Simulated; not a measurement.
Input:

Input:
```yaml
crystal:
  lattice:
    - [3.1489538763, 0.0, 0.0]
    - [-1.5744769381, 2.700073319, 0.0]
    - [0.0, 0.0, 35.0]
  periodic: [true, true, false]
  atoms:
    - { symbol: O, position: [0.3333333333, 0.6666666667, 0.4357291646] }
    - { symbol: Ta, position: [0.6666666667, 0.3333333333, 0.4662180337] }
    - { symbol: N, position: [0.0, 0.0, 0.5] }
    - { symbol: Ta, position: [0.3333333333, 0.6666666667, 0.5337819663] }
    - { symbol: O, position: [0.6666666667, 0.3333333333, 0.5642708354] }
kpoints:
  mp_grid: { grid: [24, 24, 1] }
hamiltonian:
  xc: r2scan
  dispersion: d4
  pseudopotentials: { kind: paw }
scf:
  occupations: { method: gaussian, width: 0.05 }
relax:
  f_tol: 0.005
  max_steps: 150
output:
  eigenvalues: true
  stress: true
  write_potential: true
  volumetric_format: []
```

Output (shortened):

```
WARN output.stress: scf.convergence.dr2_threshold = 2.5e-8 eV (the default of a walk held to its f_tol) is looser than the 5e-10 eV advised for a printed …
Pseudopotential: O, paw, valence charge 6
Pseudopotential: Ta, paw, valence charge 13
Pseudopotential: N, paw, valence charge 5
Functional definition: r2SCAN
Crystal: 5 atoms, lattice volume = 297.584 Å³
Basis set: ecut = 500 eV, 7535 PW (Γ), exchange–correlation on 96×96×1024 points (64 copies of the dense FFT grid, shifted against one another)
Bands: 27, of which v1, the nominal top of the filled ones, is band 22 counted from 1 (21 counted from 0)
Symmetry: 4 space group operations
Space group: C2/m (ITA 12), of the structure as read, at distance tolerance 6.7e-5 Å
k-points: 157 of 576
SCF iter   1: F=—  HF=-21415.394610 eV  |F-HF|=—  |Δ(HF+E_count)|=         —  Δρ=4.91e-3  dr2=6.36e-2  dr2_τ=3.10e-1  ethr=1.77e-3  ⟨swp⟩=14.9  Hψ=36379  notcnv=0
preconditioner: auto → LDOS
SCF iter   2: F=—  HF=-21415.530714 eV  |F-HF|=—  |Δ(HF+E_count)|=   1.36e-1  Δρ=3.11e-3  dr2=1.93e-2  dr2_τ=3.94e-3  ethr=1.48e-4  ⟨swp⟩=4.7  Hψ=14370  notcnv=0  defer=137
SCF iter   3: F=—  HF=-21415.527633 eV  |F-HF|=—  |Δ(HF+E_count)|=   3.08e-3  Δρ=1.11e-3  dr2=3.21e-3  dr2_τ=3.35e-4  ethr=4.50e-5  ⟨swp⟩=3.9  Hψ=11508  notcnv=0  defer=138
SCF iter   4: F=—  HF=-21415.527062 eV  |F-HF|=—  |Δ(HF+E_count)|=   5.71e-4  Δρ=2.24e-4  dr2=1.28e-4  dr2_τ=1.14e-5  ethr=7.47e-6  ⟨swp⟩=3.1  Hψ=8104  notcnv=0  defer=137
SCF iter   5: F=—  HF=-21415.527060 eV  |F-HF|=—  |Δ(HF+E_count)|=   1.97e-6  Δρ=4.98e-5  dr2=5.17e-6  dr2_τ=1.24e-6  ethr=2.97e-7  ⟨swp⟩=3.7  Hψ=10094  notcnv=0  defer=137
SCF iter   6: F=-21415.527061 eV  HF=-21415.527061 eV  |F-HF|=1.87e-7  |Δ(HF+E_count)|=   8.00e-7  Δρ=1.31e-5  dr2=4.40e-7  dr2_τ=2.42e-8  ethr=1.45e-9  ⟨swp⟩=33.3  Hψ=67084  notcnv=0
SCF 1 converged in 6 iterations: F = -21415.527061 eV  dr2 = 4.40e-7
  Residual-converged pass: ⟨swp⟩=1.0  Hψ=4872  notcnv=0  max |occ|·‖R‖ = 7.1e-9 eV (tolerance 1.0e-8 eV)  dr2=4.40e-7  dr2_τ=2.42e-8  dr2_onsite=1.05e-8  max |Δocc| = 4.1e-10
relax step   1: F+E_penalty+E_count = -21415.52706141 eV  Δ(F+E_penalty+E_count) = +0.000e0 eV  max|allowed force component| = 1.443e-1 eV/Å  Δτ_max = 0.0000 Å  (6 SCF iters, dr2 threshold 6.25e-7 eV, accepted)
Crystal: 5 atoms, lattice volume = 297.584 Å³
iter 1 solved again at ethr=1.17e-5 eV; its pass at ethr=3.10e-3 eV (dr2=5.02e-3 eV) is discarded
SCF iter   1: F=—  HF=-21415.513961 eV  |F-HF|=—  |Δ(HF+E_count)|=         —  Δρ=1.28e-3  dr2=4.66e-3  dr2_τ=5.77e-2  ethr=1.17e-5  ⟨swp⟩=3.5  Hψ=17924  notcnv=0  defer=137
preconditioner: auto → LDOS
SCF iter   2: F=—  HF=-21415.528801 eV  |F-HF|=—  |Δ(HF+E_count)|=   1.48e-2  Δρ=7.00e-4  dr2=2.18e-3  dr2_τ=1.01e-4  ethr=1.08e-5  ⟨swp⟩=3.9  Hψ=11347  notcnv=0  defer=138
SCF iter   3: F=—  HF=-21415.528111 eV  |F-HF|=—  |Δ(HF+E_count)|=   6.91e-4  Δρ=1.85e-4  dr2=6.04e-5  dr2_τ=1.32e-5  ethr=5.07e-6  ⟨swp⟩=3.8  Hψ=10691  notcnv=0  defer=138
SCF iter   4: F=—  HF=-21415.528118 eV  |F-HF|=—  |Δ(HF+E_count)|=   7.29e-6  Δρ=3.94e-5  dr2=3.28e-6  dr2_τ=8.56e-7  ethr=1.40e-7  ⟨swp⟩=3.7  Hψ=10682  notcnv=0  defer=137
SCF iter   5: F=-21415.528119 eV  HF=-21415.528119 eV  |F-HF|=1.04e-7  |Δ(HF+E_count)|=   1.01e-6  Δρ=1.17e-5  dr2=3.92e-7  dr2_τ=8.06e-8  ethr=3.03e-9  ⟨swp⟩=33.1  Hψ=65574  notcnv=0
SCF 2 converged in 5 iterations: F = -21415.528119 eV  dr2 = 3.92e-7
  Residual-converged pass: ⟨swp⟩=1.1  Hψ=4878  notcnv=0  max |occ|·‖R‖ = 7.1e-9 eV (tolerance 1.0e-8 eV)  dr2=3.92e-7  dr2_τ=8.06e-8  dr2_onsite=1.31e-8  max |Δocc| = 1.1e-10
relax step   2: F+E_penalty+E_count = -21415.52811874 eV  Δ(F+E_penalty+E_count) = -1.057e-3 eV  max|allowed force component| = 1.170e-1 eV/Å  Δτ_max = 0.0218 Å  (5 SCF iters, dr2 threshold 1.30e-6 eV, accepted)
Crystal: 5 atoms, lattice volume = 297.584 Å³
SCF iter   1: F=—  HF=-21415.527018 eV  |F-HF|=—  |Δ(HF+E_count)|=         —  Δρ=4.87e-4  dr2=5.68e-4  dr2_τ=1.02e-2  ethr=1.76e-5  ⟨swp⟩=3.5  Hψ=11556  notcnv=0  defer=137
preconditioner: auto → LDOS
SCF iter   2: F=—  HF=-21415.529389 eV  |F-HF|=—  |Δ(HF+E_count)|=   2.37e-3  Δρ=2.14e-4  dr2=2.52e-4  dr2_τ=1.06e-5  ethr=1.32e-6  ⟨swp⟩=4.0  Hψ=12777  notcnv=0  defer=137
SCF iter   3: F=—  HF=-21415.529317 eV  |F-HF|=—  |Δ(HF+E_count)|=   7.14e-5  Δρ=6.94e-5  dr2=9.79e-6  dr2_τ=1.55e-6  ethr=5.87e-7  ⟨swp⟩=3.3  Hψ=9317  notcnv=0  defer=137
SCF iter   4: F=-21415.529317 eV  HF=-21415.529317 eV  |F-HF|=1.98e-7  |Δ(HF+E_count)|=   2.04e-8  Δρ=1.49e-5  dr2=5.40e-7  dr2_τ=1.34e-7  ethr=1.99e-9  ⟨swp⟩=28.1  Hψ=68482  notcnv=0
SCF 3 converged in 4 iterations: F = -21415.529317 eV  dr2 = 5.40e-7
  Residual-converged pass: ⟨swp⟩=1.0  Hψ=4882  notcnv=0  max |occ|·‖R‖ = 7.1e-9 eV (tolerance 1.0e-8 eV)  dr2=5.40e-7  dr2_τ=1.34e-7  dr2_onsite=2.22e-8  max |Δocc| = 5.3e-11
relax step   3: F+E_penalty+E_count = -21415.52931702 eV  Δ(F+E_penalty+E_count) = -1.198e-3 eV  max|allowed force component| = 2.097e-2 eV/Å  Δτ_max = 0.0082 Å  (4 SCF iters, dr2 threshold 8.56e-7 eV, accepted)
Crystal: 5 atoms, lattice volume = 297.584 Å³
SCF iter   1: F=—  HF=-21415.529330 eV  |F-HF|=—  |Δ(HF+E_count)|=         —  Δρ=1.23e-4  dr2=4.24e-5  dr2_τ=5.25e-4  ethr=7.71e-7  ⟨swp⟩=3.2  Hψ=9872  notcnv=0
preconditioner: auto → LDOS
SCF iter   2: F=—  HF=-21415.529363 eV  |F-HF|=—  |Δ(HF+E_count)|=   3.29e-5  Δρ=4.47e-5  dr2=4.90e-6  dr2_τ=4.80e-7  ethr=9.87e-8  ⟨swp⟩=4.5  Hψ=12593  notcnv=0
SCF iter   3: F=—  HF=-21415.529367 eV  |F-HF|=—  |Δ(HF+E_count)|=   4.11e-6  Δρ=8.32e-6  dr2=1.95e-7  dr2_τ=2.55e-8  ethr=1.14e-8  ⟨swp⟩=3.8  Hψ=9873  notcnv=0
SCF iter   4: F=-21415.529367 eV  HF=-21415.529367 eV  |F-HF|=3.77e-9  |Δ(HF+E_count)|=   8.87e-9  Δρ=2.32e-6  dr2=1.63e-8  dr2_τ=3.12e-9  ethr=6.39e-11  ⟨swp⟩=26.5  Hψ=56885  notcnv=0
SCF 4 converged in 4 iterations: F = -21415.529367 eV  dr2 = 1.63e-8
relax step   4: F+E_penalty+E_count = -21415.52936689 eV  Δ(F+E_penalty+E_count) = -4.987e-5 eV  max|allowed force component| = 6.888e-3 eV/Å  Δτ_max = 0.0022 Å  (4 SCF iters, accepted)
Crystal: 5 atoms, lattice volume = 297.584 Å³
SCF iter   1: F=—  HF=-21415.529341 eV  |F-HF|=—  |Δ(HF+E_count)|=         —  Δρ=3.30e-5  dr2=2.23e-6  dr2_τ=7.80e-5  ethr=9.30e-8  ⟨swp⟩=3.8  Hψ=12585  notcnv=0
preconditioner: auto → LDOS
SCF iter   2: F=—  HF=-21415.529371 eV  |F-HF|=—  |Δ(HF+E_count)|=   3.01e-5  Δρ=1.59e-5  dr2=9.88e-7  dr2_τ=5.69e-8  ethr=5.18e-9  ⟨swp⟩=4.2  Hψ=13637  notcnv=0
SCF iter   3: F=-21415.529371 eV  HF=-21415.529371 eV  |F-HF|=3.69e-8  |Δ(HF+E_count)|=   1.58e-7  Δρ=4.64e-6  dr2=2.31e-8  dr2_τ=5.52e-9  ethr=5.81e-11  ⟨swp⟩=22.2  Hψ=59265  notcnv=0
SCF 5 converged in 3 iterations: F = -21415.529371 eV  dr2 = 2.31e-8
relax step   5: F+E_penalty+E_count = -21415.52937084 eV  Δ(F+E_penalty+E_count) = -3.947e-6 eV  max|allowed force component| = 2.187e-3 eV/Å  Δτ_max = 0.0007 Å  (3 SCF iters, accepted)
Crystal: 5 atoms, lattice volume = 297.584 Å³
iter 1 solved again at ethr=5.38e-11 eV; its pass at ethr=3.10e-3 eV (dr2=2.31e-8 eV) is discarded
SCF iter   1: F=—  HF=-21415.529371 eV  |F-HF|=—  |Δ(HF+E_count)|=         —  Δρ=4.64e-6  dr2=2.31e-8  dr2_τ=5.52e-9  ethr=5.38e-11  ⟨swp⟩=1.0  Hψ=27927  notcnv=0
preconditioner: auto → LDOS
SCF iter   2: F=-21415.529371 eV  HF=-21415.529371 eV  |F-HF|=1.22e-9  |Δ(HF+E_count)|=   3.81e-8  Δρ=1.33e-6  dr2=3.91e-9  dr2_τ=5.34e-10  ethr=5.38e-11  ⟨swp⟩=18.3  Hψ=49483  notcnv=0
SCF 6 converged in 2 iterations: F = -21415.529371 eV  dr2 = 3.91e-9
WARN: The output density's exchange-correlation potential varies sharply where the density is thin …
the relaxation is at rest under the 4 symmetry operations that the run kept from its start: a minimum is not shown …
SCF converged after 2 iterations
Stability not checked: this state was not tested for a lower state beside it, because too few of the mixer's solves of this state at the end of the SCF gave a …
Free energy (F): -21415.529371 eV
Harris-Foulkes:  -21415.529371 eV  (|F-HF|=1.22e-9)
Internal energy: -21415.528108 eV  (E = F + TS)
E sigma→0 (E₀):  -21415.528740 eV
Entropy (-TS):   -0.001262 eV (-0.252 meV/atom)
Fermi energy:    -5.244202 eV
--- Per-component energies (eV) ---
  E_band       = -1203.152384
  E_kinetic    = 1222.309945
  E_local      = -138531.936937  (includes V_loc(G=0)·N_el)
  E_nonlocal   = 168.787911
  E_hartree    = 68486.831308
  E_xc         = -617.022166
  E_vxc        = -742.331006  (∫ρ·V_xc dr)
  E_paw        = -17295.063540  (= ΣΔE_a)
  E_vpaw       = -334.695201  (= ΣTr[D̂ρ^β])
  E_aug_tail   = 0.002246  (compensation charges beyond the density's cutoff)
  E_vtau       = 41.052294  (kinetic-family band-sum trace: ∫τ·v_τ [+ j·A + Jᵃ·Aᵃ] dr)
  E_ewald      = 65152.473295
  E_disp       = -0.304164  (pairwise vdW)
  E_core_change = -1.606007  (= ΣΔE_core)
  E_smearing   = -0.001262  (= −TS)
  E_closure    = 0.000000  (closes the sum)
  Σ components = -21415.529371   (vs F -21415.529371, Δ=0.00e0)
  [band-id]    e_kinetic+e_local+e_nonlocal+2·e_hartree+e_vxc+e_vpaw+e_augmentation_tail+e_vtau = -1203.148132   (vs E_band -1203.152384, Δ=4.25e-3)
--- Forces (eV/Å), atoms counted from 1 ---
  atom   1  O      0.00000000     0.00074293     0.00035327
  atom   2  Ta     0.00000000    -0.00217174    -0.00088431
  atom   3  N      0.00000000     0.00000000     0.00000000
  atom   4  Ta     0.00000000     0.00217174     0.00088431
  atom   5  O      0.00000000    -0.00074293    -0.00035327
  max |Σ_I F_I| component: 1.08e-19 eV/Å
--- 2D stress c σ (N/m, compression-positive) ---
       -2.688301       0.000000       0.000000
        0.000000      -1.037022       0.000000
        0.000000       0.000000       0.000000
  P = ½ c Tr σ = -1.8627 N/m
--- Band table (eV; the first three rows and the last of 157) ---
  k-point 0: bands = ["-76.8020", "-76.7467", "-43.0648", "-42.4923", "-42.4805", "-42.4392", "-42.4145", "-42.3986", "-26.8517", "-26.4217", "-23.4442", "-14.5792", "-13.4995", "-13.4212", "-11.5072", "-11.4434", "-11.3645", "-9.5742", "-9.4550", "-9.4103", …
  k-point 1: bands = ["-76.8011", "-76.7462", "-43.0608", "-42.5050", "-42.4963", "-42.4287", "-42.4156", "-42.4080", "-26.8284", "-26.4131", "-23.4586", "-14.5575", "-13.4790", "-13.4209", "-11.5072", "-11.4955", "-11.3236", "-9.5553", "-9.5219", "-9.5146", …
  k-point 2: bands = ["-76.7986", "-76.7450", "-43.0495", "-42.5553", "-42.5077", "-42.4467", "-42.4189", "-42.4075", "-26.7615", "-26.3887", "-23.4984", "-14.4945", "-13.4198", "-13.4188", "-11.6603", "-11.4630", "-11.2070", "-9.9286", "-9.6931", "-9.3875", …
  k-point 156: bands = ["-76.7474", "-76.7282", "-43.0859", "-43.0276", "-42.8236", "-42.6495", "-42.6035", "-42.4229", "-26.0495", "-26.0445", "-23.4550", "-14.2409", "-13.3199", "-12.7931", "-12.2074", "-12.0094", "-10.8407", "-10.8308", "-10.5472", …
--- Relaxed structure (5 steps of the walk, 5 accepted, 0 SCFs on fresh bases) ---
  F+E_penalty+E_count = -21415.52937084 eV   max|allowed force component| = 2.187e-3 eV/Å
  cell:  # Å, volume = 297.5842 Å³
    - [3.1489538763, -2.915613204876848e-11, 0.0]
    - [-1.574476938125, 2.700073319014578, 0.0]
    - [0.0, 0.0, 35.0]
  atoms:
    - { symbol: O, position: [0.33151097748031566, 0.6630219549606315, 0.4360607502655701] }
    - { symbol: Ta, position: [0.6660469167922322, 0.3320938335844642, 0.4663325389939763] }
    - { symbol: N, position: [0.0, 0.0, 0.4999999999999999] }
    - { symbol: Ta, position: [0.33395308320776773, 0.6679061664155357, 0.5336674610060234] }
    - { symbol: O, position: [0.6684890225196843, 0.3369780450393683, 0.5639392497344295] }
```

Cost: about 19 core-minutes (a rough figure) on shared cores.

This run is a variant of the relaxed cell: strain +1 % along x, +0 % along y, atoms relaxed.

The layer was typed in or built on a layer type; whether it exists free-standing was not checked. The strained cell keeps its size and symmetry.

Potentials: the later of the program's two PAW sets.

The program is a plane-wave DFT code.
